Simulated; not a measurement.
Li₂S (anti-fluorite, Fm-3m), plane-wave PAW PBE: ε∞ = 3.87, cell volume 46.44 Å³. Infrared-active transverse modes:

| ω_TO (cm⁻¹) | oscillator strength S_xx (e²/amu) |
|---|---|
| 318.7 | 0.3733 |

Problem. Compute the static dielectric constant.

Solution. Each mode adds (4.921e7/V) S/ω²: 3.90. So ε0 = 7.77.

Problem. What LO frequency does the Lyddane–Sachs–Teller relation give?

Solution. ω_LO = ω_TO √(ε0/ε∞) = 451 cm⁻¹.

The cell was relaxed with PBE under the symmetry of its start; phonons on a q-mesh show no instability.

Potentials: the later of the program's two PAW sets.
